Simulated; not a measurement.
**Computed properties of Zr$_{2}$Si**

Zr2Si:
```xyz
6
Lattice="-3.3156 3.3156 2.6478 3.3156 -3.3156 2.6478 3.3156 3.3156 -2.6478" Properties=species:S:1:pos:R:3 pbc="T T T"
Zr     1.0449     4.3605     0.0000
Zr     2.2707    -1.0449     2.6478
Zr     2.2707     1.0449     0.0000
Zr     1.0449     2.2707     2.6478
Si     0.0000     0.0000     1.3239
Si     0.0000     0.0000     3.9717
```

Space group I4/mcm (No. 140); conventional cell a = 6.6312 Å, b = 6.6312 Å, c = 5.2957 Å, α = 90.00°, β = 90.00°, γ = 90.00°.

Method: DFT-r²SCAN with PAW potentials. Geometry: relaxed at this level of theory. Other levels are named where they apply.

### Cell and energy

- Volume per atom: 19.41 Å³
- Density: 6.01 g/cm³
- Formation energy from the elements (no fitted shifts): -0.83 eV/atom

### Electronic structure

- Electronic character: metallic (no gap)
- Density of states at the Fermi level: 0.45 states/eV per atom (mean over ±0.08 eV)

The workflow started from a Materials Project entry (that database holds measured and hypothetical structures alike); the Crystallography Open Database files this formula in space group No. 140, but the cells were not matched. Whether it is the stable phase at ambient conditions was not checked. The cell was relaxed with r²SCAN under the symmetry of its start; its stability against distortions is not shown here. The run is not spin-polarised. The references are the lowest solids computed at this level, not always the standard phases. Scalar-relativistic: spin–orbit coupling is off unless named, which matters more the heavier the elements.

Potentials: the earlier of the program's two PAW sets.
